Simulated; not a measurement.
Mn$_{3}$N$_{2}$:
```
CELL_PARAMETERS angstrom
      2.83519     0.00000     0.00000
     -1.41759     2.45534     0.00000
      0.00000     0.00000     6.33314
ATOMIC_POSITIONS crystal
  Mn 0.66667 0.33333 0.33879
  Mn 0.33333 0.66667 0.66121
  Mn 0.00000 0.00000 0.00000
  N  0.66667 0.33333 0.80539
  N  0.33333 0.66667 0.19461
```
The run is spin-polarised; directions of the spins, atom by atom: ↓ ↓ ↑ 0 0.

Relaxed with PBEsol. Special points in fractions of this cell's reciprocal vectors: Γ (0.000, 0.000, 0.000); M (0.500, 0.000, 0.000); K (0.333, 0.333, 0.000); A (0.000, 0.000, 0.500); L (0.500, 0.000, 0.500); H (0.333, 0.333, 0.500).

Question: List the band energies nearest the Fermi level at these points for PBEsol in a plane-wave PAW code.

Answer: In eV from the Fermi level; about four levels below and three above (degenerate sets whole), none deeper than 8.9 eV; points with the same levels are listed once.

```csv
k,below,above
Γ ↑,-1.60 -1.60 -0.61 -0.61,0.21 0.21 1.01
M ↑,-1.44 -1.09 -0.82 -0.18,0.04 0.15 1.05
K ↑,-1.77 -1.24 -1.24 -0.79,0.39 0.44 0.44
A ↑,-1.86 -1.86 -1.85 -0.97 -0.97,0.51 0.51 1.03
L ↑,-1.55 -1.10 -0.99 -0.62,0.28 0.43 0.88
H ↑,-2.23 -1.15 -1.15 -0.50,0.47 0.55 0.55
Γ ↓,-0.98 -0.98 -0.86 -0.86,0.03 0.03 0.11
M ↓,-1.06 -0.84 -0.64 -0.30,0.17 0.23 0.37
K ↓,-1.76 -0.82 -0.82 -0.73,0.43 0.43 0.65
A ↓,-1.79 -1.79 -1.03 -1.03,0.36 0.36 0.97
L ↓,-1.13 -0.54 -0.48 -0.21,0.14 0.63 0.96
H ↓,-1.89 -1.14 -1.14 -0.59,0.67 0.78 0.78
```

Space group P-3m1 (La2O3 or Ni2Al3 type). The first step of the workflow began from a Materials Project structure, measured or hypothetical; the Crystallography Open Database copy checked does not list it. Its standing as an ambient phase is unchecked. The cell was relaxed with PBEsol under the symmetry of its start, which the spin order keeps; whether a distortion lowers the energy is not shown. Spin order of the final state: ferrimagnetic, chosen from 5 collinear starts compared on coarse meshes (ties went to the first, and starts can fall back to one state), not a proven ground state. No Hubbard U is applied.

Potentials: the later of the program's two PAW sets.
